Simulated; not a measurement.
# Property card for two-dimensional VN$_{4}$Si$_{2}$

VN4Si2:
```
CELL_PARAMETERS angstrom
      2.86268     0.00000     0.00000
     -1.43134     2.47915     0.00000
      0.00000     0.00000    40.00000
ATOMIC_POSITIONS crystal
  N  0.33333 0.66667 0.41479
  Si 0.66667 0.33333 0.42758
  N  0.66667 0.33333 0.47100
  V  0.00000 0.00000 0.50000
  N  0.66667 0.33333 0.52900
  Si 0.66667 0.33333 0.57242
  N  0.33333 0.66667 0.58521
```
The run is spin-polarised; directions of the spins, atom by atom: 0 0 0 ↑ 0 0 0.
Free-standing layer in the xy plane with vacuum along z and no interaction between images.

Method: plane-wave PAW r²SCAN+D4. Lattice and atoms are relaxed at this level; other levels are named.

Structure:

```yaml
In-plane lattice: a = 2.863 Å
distance_between_the_outermost_nuclei: 6.82 Å
```

Electronic structure:

```yaml
band_gap: 0.50 eV (indirect)
valence_band_maximum: at Γ
conduction_band_minimum: on the Γ–M line, 82 % of the way from Γ
Ionisation potential (Kohn–Sham): 5.66 eV
Electron affinity (Kohn–Sham): 5.17 eV
Electron effective mass, in the valley on the Γ–M line, 82 % of the way from Γ: 2.8 along x, 5.0 along y (mₑ)
Hole effective mass, in the valley at Γ: 1.8 mₑ
```

Magnetism:

```yaml
magnetic_order: ferromagnetic
net_moment: 0.14 μB per atom
```

Charges:

```yaml
bader_charges: N -2.38 to -1.73, Si +3.19, V +1.85 e
```

Space group P-6m2 (MA2Z4 (prismatic core, outer Z over the empty site)-type). The layer was typed in or built on a layer type; whether it exists free-standing was not checked. Symmetry was held in the r²SCAN+D4 relaxation; its stability against distortions is not shown here. The final state is ferromagnetic, chosen from 2 collinear starts compared on coarse meshes (ties went to the first, and starts can fall back to one state), not a proven ground state. Other orbital occupations within this spin state were not tried. No Hubbard U is applied.

Potentials: the later of the program's two PAW sets.
